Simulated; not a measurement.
A distorted cell of PdCl2 (space group Pnnm):

```yaml
crystal:
  lattice:
    - [3.93461, 0.00000, 0.00000]
    - [0.00000, 3.46949, 0.00000]
    - [-0.00428, 0.00000, 11.67429]
  atoms:
    - { symbol: Pd, position: [0.00000, 0.50000, 0.00000] }
    - { symbol: Pd, position: [0.50000, 0.00000, 0.50000] }
    - { symbol: Cl, position: [0.37860, 0.50000, 0.37636] }
    - { symbol: Cl, position: [0.62140, 0.50000, 0.62364] }
    - { symbol: Cl, position: [0.12132, 0.00000, 0.87638] }
    - { symbol: Cl, position: [0.87868, 0.00000, 0.12362] }
```

Method: PBEsol (plane waves to 420 eV, PAW, scalar-relativistic). k mesh 9×10×3 (Γ-centred), Fermi-Dirac smearing 0.05 eV. E stands for the smeared free energy. Stress and pressure are positive under compression. PdCl2 is run without spin polarisation and with no Hubbard U. PdCl2 was relaxed with its symmetry unable to fall. The relaxation of PdCl2 began in P2/m and ended in this group.

**Question.** Give the stress tensor in GPa and the pressure.

**Answer.** 
```
  -0.27     0.00     0.00
   0.00    -3.40     0.00
   0.00     0.00    -0.24
```
The pressure, a third of the trace, is -1.30 GPa.

**Question.** It is the relaxed cell scaled evenly to V/V₀ = 1.100, atoms relaxed where free. What is its energy relative to the relaxed cell?

**Answer.** 10.7 meV/atom.

(A scan under strain: stresses follow from slopes of the energy per volume, elastic moduli from its curvatures.)
